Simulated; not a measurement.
Each is relaxed and computed with r²SCAN (plane waves, PAW). Which is the only metal?
A. SiGe3, P-4m2 (Si on 1a, Ge on 2g, Ge on 1c)
B. SiGe, Pmma (Si on 2e, Ge on 2f)
C. Si3Ge, P-4m2 (Si on 2g, Si on 1a, Ge on 1c)
D. SiNi6Ge, P4/mmm (Pearson symbol tP8)

D, SiNi6Ge, P4/mmm (Pearson symbol tP8). SiNi6Ge: metal; SiGe3: gap 0.56 eV (indirect); Si3Ge: gap 0.56 eV (indirect); SiGe: gap 0.58 eV (indirect). Typed or built starts, not in the databases checked: SiGe3, P-4m2 (Si on 1a, Ge on 2g, Ge on 1c); Si3Ge, P-4m2 (Si on 2g, Si on 1a, Ge on 1c); SiGe, Pmma (Si on 2e, Ge on 2f). Standing as an ambient phase not checked: SiNi6Ge, P4/mmm (Pearson symbol tP8). Perhaps ordered models of mixed-site phases: SiNi6Ge, P4/mmm (Pearson symbol tP8). All cells were relaxed under the symmetry of their starts (and spin orders); stability against distortions was not tested throughout. Rows with no word on spin ran without spin polarisation. Scalar-relativistic: spin–orbit coupling is off unless named, which matters more the heavier the elements.

Potentials: the earlier of the program's two PAW sets. The files were generated under PBE; for other functionals the program regenerates the frozen cores, and for LDA and PBEsol the local potential too.
